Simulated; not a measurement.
Values for one crystal, relaxed and computed with an electronic-structure code at the r²SCAN level (PAW); other levels are named.

- Volume per atom: 13.77 Å³
- Band gap: 3.29 eV (indirect)
- Pressure derivative B′: 5.6
- Gap with spin–orbit coupling: 2.90 eV
- Hole effective mass with spin–orbit coupling: 0.65, 2.2, 3.9 mₑ (principal values)
- Bulk modulus (Birch–Murnaghan fit): 1030 kbar
- Electron effective mass: 0.39, 0.41, 1.8 mₑ (principal values)

Task: Pick the material that matches.
A. BaMgF4, Cmcm (Pearson symbol oS24)
B. SiO2, P3_221 (Si on 3a, O on 6c)
C. CoO, nearly rock salt
D. SiBi2O5, Cmcm (Pearson symbol oS32)

Result: D, SiBi2O5, Cmcm (Pearson symbol oS32)

The start of the workflow was typed in or built on a structure type; neither database checked (COD, Materials Project) lists it. Its standing as an ambient phase is unchecked. The cell was relaxed with r²SCAN under the symmetry of its start; whether a distortion lowers the energy is not shown. Spin–orbit coupling is left out wherever it is not named.

Potentials: the earlier of the program's two PAW sets. The files were generated under PBE; for other functionals the program regenerates the frozen cores, and for LDA and PBEsol the local potential too.
